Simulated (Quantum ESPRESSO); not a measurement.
# Quadrupole interaction in CdTe (changed cell)

```
CELL_PARAMETERS angstrom
      0.00000     3.34776     3.24929
      3.24929     0.00000     3.24929
      3.24929     3.34776     0.00000
ATOMIC_POSITIONS crystal
  Cd 0.00000 0.00000 0.00000
  Te 0.25000 0.25000 0.25000
```
The cell was made here from a computed Materials Project entry: strained by +2 % along the cube axis and by -1 % across it, atoms relaxed (PBE without dispersion, pw.x of a modified build of Quantum ESPRESSO, symmetry kept). The parent is CdTe in F-43m. Stability against distortions was not tested.

Computed: field gradients by the PAW reconstruction of the field gradient on a scalar-relativistic PBE ground state (Quantum ESPRESSO, JTH datasets), 20 Ha, k-mesh 6×6×6 through Γ.

| site | site symmetry | Vzz (10²¹ V/m²) | η_Q | ∣C_Q∣ (MHz) |
|---|---|---|---|---|
| Cd (atom 1) | -4m2 | -0.74 | 0.00 | – |
| Te (atom 2) | -4m2 | 1.82 | 0.00 | – |

Convention: |Vzz| is the largest principal value, η_Q = (Vxx − Vyy)/Vzz, |C_Q| = |eQVzz/h|. Cores are frozen. Cd, Te had no test against all-electron runs. Spin–orbit coupling is left out, a limit on Te.
